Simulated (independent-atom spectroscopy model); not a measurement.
## Ba₃Sn₅: microprobe k-ratios

Material: Ba₃Sn₅, density 6.048 g/cm³ (from a cell in the Crystallography Open Database). k-ratios are calculated against notional pure-element standards by Monte Carlo with 8000 tracks; absorption is included, secondary fluorescence is not, and H to Be give no line.

Beam 25 keV at normal incidence, take-off angle 52.5°.

| line | mass share (%) | k-ratio | k / mass fraction | escaping fraction | mean depth (nm) |
| --- | --- | --- | --- | --- | --- |
| Ba Lα | 41.0 | 0.329 | 0.80 | 0.71 | 630 |
| Sn Lα | 59.0 | 0.576 | 0.98 | 0.79 | 660 |

Run: 0.88 s of CPU time on 1 thread of Intel(R) Xeon(R) Processor @ 2.60GHz (shared host), peak memory 0.87 GiB. The time includes the standards where they had not yet been cached.
